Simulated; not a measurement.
A starting guess for InAs:

```yaml
crystal:
  lattice:
    - [-2.15526, 2.15526, 3.01148]
    - [2.15526, -2.15526, 3.01148]
    - [2.15526, 2.15526, -3.01148]
  atoms:
    - { symbol: In, position: [0.00000, 0.00000, 0.00000] }
    - { symbol: As, position: [0.25000, 0.75000, 0.50000] }
```

Task: What pressure does PBE (plane waves, PAW) find here?

Result: 3.1 GPa.

Task: Cell and atoms are relaxed under the start's symmetry. What changes?

Result: The volume grows by 5.8 % and the energy changes by -15 meV/atom; space group F-43m (from I-4m2). Structure at the end of this first relaxation, on an 8×8×8 k-mesh:
```yaml
crystal:
  lattice:
    - [-2.18767, 2.18767, 3.09311]
    - [2.18767, -2.18767, 3.09311]
    - [2.18767, 2.18767, -3.09311]
  atoms:
    - { symbol: In, position: [0.00000, 0.00000, 0.00000] }
    - { symbol: As, position: [0.25000, 0.75000, 0.50000] }
```

The start's symmetry operations were imposed; the tetragonal cell still became cubic (zinc blende) within a small tolerance.

Potentials: the later of the program's two PAW sets.
